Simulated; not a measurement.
Theory: DFT PBE, scalar-relativistic, plane waves, PAW. Settings of the last relaxation (12-atom cell): 420 eV, 12×12×1 k points, Gaussian smearing of 0.02 eV, no spin polarisation.

Formation energies are uncorrected and count from the elements' standard states at the same level.

**Question.** Propose a candidate for a hexagonal semiconductor that holds W and 2 more elements, with a gap near 1.3 eV, a formation energy near −0.85 eV/atom and about 22 Å³ per atom, in a cell of 12 atoms.

**Answer.** MoW₃S₈, space group P-6m2 (No. 187). Mo has 6 S at 2.41 Å; W on a site of symmetry -6m2 is surrounded by 6 S at 2.42 Å; W on a site of symmetry 3m has 6 S at 2.42 Å; S on its first site has 3 W at 2.42 Å; 3 more sites not described.

```xyz
12
Lattice="3.1874 0.0000 0.0000 -1.5937 2.7603 0.0000 0.0000 0.0000 29.6526" Properties=species:S:1:pos:R:3 pbc="T T T"
Mo    0.0000    1.8402    0.0000
W     0.0000    1.8402   14.8263
W     1.5937    0.9201    7.4010
W     1.5937    0.9201   22.2516
S     0.0000    1.8402    5.8300
S     0.0000    1.8402   20.6805
S     1.5937    0.9201   28.0910
S     1.5937    0.9201   13.2553
S     0.0000    1.8402    8.9721
S     0.0000    1.8402   23.8226
S     1.5937    0.9201    1.5616
S     1.5937    0.9201   16.3973
```

The volume per atom is 21.7 Å³, the density is 5.8 g/cm³ and the formation energy is −0.848 eV/atom. The gap on the 12×12×1 mesh of the 12-atom cell is 1.27 eV.

It was reached by relaxing an invented guess, and it needn't be the stable form of this composition. Other answers may fit too; this one was computed.

Weakly bound directions are ill-defined at this level, which has no dispersion term. These runs have no spin–orbit coupling, which can matter for W. Kohn–Sham gaps at this level usually fall short of measured ones. The reference form of S is held partly by dispersion forces, which this level lacks. Symmetry constrained the relaxation, so the result can be a saddle point.

Wall times with 12 atoms in the input, where recorded: PBE single point, 7.9 s; PBE cell relaxation (2 runs), 37 to 43 s each. They ran on 4 threads of Intel Xeon Platinum 8488C (Sapphire Rapids). Launch command: `dft run input.yaml --threads 4 --pin off --max-ram 8192MiB --backend cpu --events-out ev --progress --plain --runs-dir out`. Each time covers all that its run computed. The hosts were shared, so the times are rough. The program was a development build.
